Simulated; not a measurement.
An input:

Input:
```yaml
crystal:
  lattice:
    - [0.0, 2.7101, 2.7101]
    - [2.7101, 0.0, 2.7101]
    - [2.7101, 2.7101, 0.0]
  atoms:
    - { symbol: Cu, position: [0.0, 0.0, 0.0] }
    - { symbol: Cl, position: [0.75, 0.75, 0.75] }
kpoints:
  mp_grid: { grid: [8, 8, 8] }
basis: { xc_grid: 2 }
hamiltonian:
  xc: pbesol
  pseudopotentials: { paw: { folder: ./paw }, kind: paw }
scf:
  occupations: { method: gaussian, width: 0.05 }
relax:
  f_tol: 0.02
  max_steps: 150
  cell: {}
output: { eigenvalues: true }
```

Question: How many symmetry operations and irreducible k-points will the run report?

Answer: 24 operations, 29 of 512 k-points.

Question: With a cutoff of 420 eV, how many plane waves at Γ?

Answer: 749.

It took very roughly 29 core-seconds on shared server cores.

Space group F-43m (zinc blende). The cell was relaxed with PBEsol under the symmetry of its start. No spin polarisation was allowed.

Potentials: the earlier of the program's two PAW sets. The files were generated under PBE; for other functionals the program regenerates the frozen cores, and for LDA and PBEsol the local potential too.

The program is a plane-wave DFT code.
